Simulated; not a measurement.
As:
```
As
1.0
    1.90601     1.10044     3.59573
   -1.90601     1.10044     3.59573
    0.00000    -2.20087     3.59573
As
2
Cartesian
  0.00000   0.00000   2.44202
  0.00000   0.00000   8.34518
```

Relaxed with PBE. Special points in fractions of this cell's reciprocal vectors: Γ (0.000, 0.000, 0.000); T (0.500, 0.500, 0.500); H2 (0.771, 0.229, 0.500); H0 (0.500, -0.229, 0.229); L (0.500, 0.000, 0.000); S0 (0.365, -0.365, 0.000); S2 (0.635, 0.000, 0.365); F (0.500, 0.000, 0.500).

Question: List the band energies nearest the Fermi level at these points for DFT-PBE with PAW potentials.

Answer: In eV from the Fermi level; about four levels below and three above (degenerate sets whole), none deeper than 8.9 eV; points with the same levels are listed once.

```csv
k,below,above
Γ,-6.16 -2.48 -1.95 -1.95,1.57 2.75 2.75
T,-1.70 -1.70 -0.70,0.79 0.79 1.62
H2,-5.62 -5.13 -1.45,1.15 5.02 5.22
L,-2.80 -2.75 -0.51 -0.35,0.34 1.37 8.79
S0,-5.87 -3.44 -3.43,2.94 3.10 5.45
F,-5.77 -4.05 -3.93,1.56 5.07 6.57
```

Space group R-3m (A7 (α-As type)). The PBE relaxation kept the symmetry of its start. Scalar-relativistic: spin–orbit coupling is off unless named, which matters more the heavier the elements.

Potentials: the later of the program's two PAW sets.
